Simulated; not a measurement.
A distorted cell of hypothetical C (space group Im-3m):

```xyz
6
Lattice="-2.1212 2.1212 2.1212 2.1212 -2.1212 2.1212 2.1212 2.1212 -2.1212" Properties=species:S:1:pos:R:3 pbc="T T T"
C      1.0606     0.0000     2.1212
C      2.1212     1.0606     0.0000
C      0.0000     1.0606     2.1212
C      1.0606     2.1212     0.0000
C      2.1212     0.0000     1.0606
C      0.0000     2.1212     1.0606
```

Calculation: PBEsol (plane waves to 420 eV, PAW, scalar-relativistic). k mesh 11×11×11 (Γ-centred), Fermi-Dirac smearing 0.05 eV. Energies are smeared free energies. Stress and pressure are positive under compression. C was placed on the given prototype; in this space group it isn't among the measured cells at hand, so it is a hypothetical phase, unless it forms under other conditions; the measured ambient cells at hand have space group No. 194 or 225 or 227. C was relaxed with its symmetry unable to fall.

Question: What is the stress tensor (GPa)?

Answer: 
```
   33.5      0.0      0.0
    0.0     33.5      0.0
    0.0      0.0     33.5
```
The pressure, a third of the trace, is 33.5 GPa.

Question: It is the relaxed cell scaled evenly to V/V₀ = 0.920, atoms relaxed where free. What is its energy relative to the relaxed cell?

Answer: 54.3 meV/atom.

(Under strain, the slope of the energy per volume gives the stress and its curvature an elastic modulus.)
